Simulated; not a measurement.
TiPbO3:
```yaml
crystal:
  lattice:
    - [3.85877, 0.00000, 0.00000]
    - [0.00000, 3.85877, 0.00000]
    - [0.00000, 0.00000, 4.26962]
  atoms:
    - { symbol: Ti, position: [0.50000, 0.50000, 0.58316] }
    - { symbol: Pb, position: [0.00000, 0.00000, 0.12350] }
    - { symbol: O, position: [0.00000, 0.50000, 0.49396] }
    - { symbol: O, position: [0.50000, 0.00000, 0.49396] }
    - { symbol: O, position: [0.50000, 0.50000, 0.99563] }
```

PBEsol in a plane-wave PAW code gives a gap of 1.71 eV without spin–orbit coupling, maximum at X, minimum at Z.

### Question
What happens when spin–orbit coupling is switched on?

### Answer
The gap shrinks by 0.03 eV, to 1.68 eV; maximum on the Γ–X line, 98 % of the way from Γ, minimum at Z.

Space group P4mm. The PBEsol relaxation kept the symmetry of its start; of distortions, only those at the zone centre were tested. The run is not spin-polarised.

Potentials: the earlier of the program's two PAW sets. The files were generated under PBE; for other functionals the program regenerates the frozen cores, and for LDA and PBEsol the local potential too.
